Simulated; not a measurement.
## SnTe₂ and its competing phases

The calculation used an electronic-structure code, DFT PBE, scalar-relativistic, plane waves, PAW. Settings: cutoff 420 eV, Γ-centred meshes spaced at most about 0.3 Å⁻¹, and about 0.25 Å⁻¹ or finer for metals (2π included), Gaussian smearing. No spin polarisation.

Energies over the elements count from the elements' standard structures at the same level, with no fitted energy shifts. The references include grey tin.

All energies are static (0 K, no zero-point motion). Spin–orbit coupling, which can matter for Te, is left out. The reference form of Te is held partly by dispersion forces, which this level lacks.

The competitors are the elements and 1 reference phase of this chemical system (from databases or known types: SnTe), relaxed at the same level; other known phases may be missing.

The candidate was reached from: WO2 type (P4_2/mnm).

```
Sn Te
1.0
     7.06083    0.00000    0.00000
     0.00000    7.06083    0.00000
     0.00000    0.00000    4.42281
Sn Te
2 4
Direct
  0.00000 0.00000 0.00000
  0.50000 0.50000 0.50000
  0.30200 0.30200 0.00000
  0.19800 0.80200 0.50000
  0.69800 0.69800 0.00000
  0.80200 0.19800 0.50000
```

Question: Where does it stand against these competitors?

Answer: Not stable. Its formation energy is 0.088 eV/atom. The lowest competing mixture at this composition is this:

```csv
phase,space group,source,share of atoms,ΔE_f (eV/atom)
Te,-,element,0.3333,0.000
SnTe,Fm-3m (No. 225),Materials Project,0.6667,-0.288
```

The mixture lies at -0.192 eV/atom, and the candidate lies 0.28 eV/atom above it. The candidate matches no cell in the subsets of the Crystallography Open Database and the Materials Project at hand. The margin is far too high for a likely synthesis. It has the rutile type.
